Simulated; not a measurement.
Mg3Sb2 (A-La2O3 type, space group P-3m1)

```
Mg3Sb2
1.0
    4.55062     0.00000     0.00000
   -2.27531     3.94095     0.00000
    0.00000     0.00000     7.18045
Sb Mg
2 3
Direct
  0.33333   0.66667   0.22415
  0.66667   0.33333   0.77585
  0.00000   0.00000   0.00000
  0.33333   0.66667   0.63260
  0.66667   0.33333   0.36740
```

Scan: atom 1 (Sb, nearest neighbour Mg at 2.821 Å; its periodic images, 4.6 Å or more away, move with it) is displaced along Cartesian [110], direction (0.707, 0.707, 0.000) in Cartesian axes, by s. The other atoms stay.

Level of theory: PBEsol (plane waves to 420 eV, PAW, scalar-relativistic). k mesh 10×10×6 (Γ-centred), Fermi-Dirac smearing 0.05 eV. F∥ is the force on the atom along that direction. Mg3Sb2 was relaxed with its symmetry unable to fall. Spin-orbit coupling is left out, though Sb is heavy. The PAW data are the program's earlier set.

```csv
s (Å),F∥ (eV/Å)
-0.560,3.997
-0.448,2.813
-0.336,1.870
-0.224,1.119
-0.112,0.512
0.000,0.000
0.112,-0.459
0.224,-0.902
0.336,-1.357
0.448,-1.844
0.560,-2.371
```

**Question.** What is the force constant k = d²E/ds² of this move at s = 0?

**Answer.** 4.27 eV/Å². The forces along the line at the two nearest points give (0.512 − (-0.459)) / (2·0.112) = 4.33 eV/Å²; the next pair corrects for the finite step.

(A displaced cell: forces are minus the slopes of the energy, force constants its curvatures, and phonons follow from these.)
